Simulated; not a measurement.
**Kick test of a cell of Nb2VSe4**

It was relaxed at this level from a Materials Project cell.

Level of theory: DFT PBE, scalar-relativistic, plane waves, PAW. Settings: cutoff 420 eV, Γ-centred mesh 12×12×8 on the computed 7-atom cell, Gaussian smearing of 0.10 eV; collinear spin from starting moments 0.0 0.0 2.1 0.0 0.0 0.0 0.0 μB.

The cell below (7 atoms, space group C2/m (No. 12)) is relaxed within its symmetry.

```
Nb V Se
1.0
     6.88276   -1.75454   -0.00338
     6.88276    1.75454   -0.00338
    -2.77072    0.00000    5.73866
Nb V Se
2 1 4
Direct
  0.74332 0.74332 0.67755
  0.25668 0.25668 0.32245
  0.00000 0.00000 0.00000
  0.63607 0.63607 0.97550
  0.89986 0.89986 0.55673
  0.10014 0.10014 0.44327
  0.36393 0.36393 0.02450
```

For the test it was strained at random (σ = 1.5 % a component), the atoms were moved at random (σ = 0.10 Å), and all was relaxed again on a coarse 6×4×6 mesh (in the run’s order of axes) with 0.20 eV smearing, with no symmetry imposed.

No Hubbard U is applied to the 3d shell of V. Another magnetic order may lie lower.

Question: Is the structure stable against such a distortion?

Answer: It returns, within 1 meV/atom of the unmoved cell on that mesh and with the same symmetry when read at 0.1 Å. So it is stable against the distortions that fit this cell and that this random move excites. Modes that don't fit the cell aren't tested.

Wall times with 7 atoms in the input, where recorded: PBE single point, 24 s; PBE cell relaxation (2 runs), 4.3 to 13 min each. They ran on 4 threads of Arm Neoverse V2. Launch command: `dft run input.yaml --threads 4 --pin off --max-ram 8192MiB --backend cpu --events-out ev --progress --plain --runs-dir out`. Each time covers all that its run computed. The hosts were shared with other jobs. The program was a development build.
